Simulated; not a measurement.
CsHgF$_{3}$:
```xyz
5
Lattice="4.5714 0.0000 0.0000 0.0000 4.5714 0.0000 0.0000 0.0000 4.5714" Properties=species:S:1:pos:R:3 pbc="T T T"
Cs     0.0000     0.0000     0.0000
Hg     2.2857     2.2857     2.2857
F      0.0000     2.2857     2.2857
F      2.2857     0.0000     2.2857
F      2.2857     2.2857     0.0000
```

Tensor components refer to the Cartesian frame of this cell.

Give the high-frequency dielectric tensor and the Born effective charge tensors of the independent atoms from DFPT, plane-wave PAW PBEsol.


ε∞:
```
3.33  0.00  0.00
0.00  3.33  0.00
0.00  0.00  3.33
```
Z* of atom 1 (Cs), rows: field, columns: displacement, in e:
```
1.34  0.00  0.00
0.00  1.34  0.00
0.00  0.00  1.34
```
Z* of atom 2 (Hg), rows: field, columns: displacement, in e:
```
2.72  0.00  0.00
0.00  2.72  0.00
0.00  0.00  2.72
```
Z* of atom 3 (F), rows: field, columns: displacement, in e:
```
-2.15   0.00   0.00
 0.00  -0.95   0.00
 0.00   0.00  -0.95
```

Static charges for comparison (Bader): Cs1 +0.91, Hg2 +1.23, F3 -0.71 e. Born charges measure polarisation by displacement and can exceed these by far.

Space group Pm-3m (cubic perovskite). The first step of the workflow began from a Materials Project structure, measured or hypothetical; the Crystallography Open Database files this formula in space group No. 221, but the cells were not matched. Its standing as an ambient phase is unchecked. The PBEsol relaxation kept the symmetry of its start; its stability against distortions is not shown here. Spin–orbit coupling is left out wherever it is not named.

Potentials: the later of the program's two PAW sets.
